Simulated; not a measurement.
GaAs (wurtzite, P6_3mc) at seven volumes, LDA in a plane-wave PAW code, shape and atoms relaxed at each. One row is withheld.

| V (Å³/atom) | P (GPa) |
|---|---|
| 19.992 | 8.70 |
| 20.652 | 5.30 |
| 21.311 | ? |
| 21.970 | 0.00 |
| 22.629 | -2.05 |
| 23.288 | -3.77 |
| 23.947 | -5.16 |

### Question
Fit the shown pressures and predict the withheld one.

### Answer
Third-order Birch–Murnaghan: P = (3/2)B₀(x^(7/2) − x^(5/2))[1 + (3/4)(B′ − 4)(x − 1)] with x = (V₀/V)^(2/3). Least squares on the six rows gives V₀ = 21.968 Å³/atom, B₀ = 73.76 GPa, B′ = 4.78. At V = 21.311, x = 1.0204 and P = 2.41 GPa. The run itself gave 2.43 GPa.

The first step of the workflow began from a Materials Project structure, measured or hypothetical; the Crystallography Open Database copy checked does not list it. It is not the phase usual at ambient conditions (space group No. 216). The cell was relaxed with LDA under the symmetry of its start; its stability against distortions is not shown here.

Potentials: the earlier of the program's two PAW sets. The files were generated under PBE; for other functionals the program regenerates the frozen cores, and for LDA and PBEsol the local potential too.
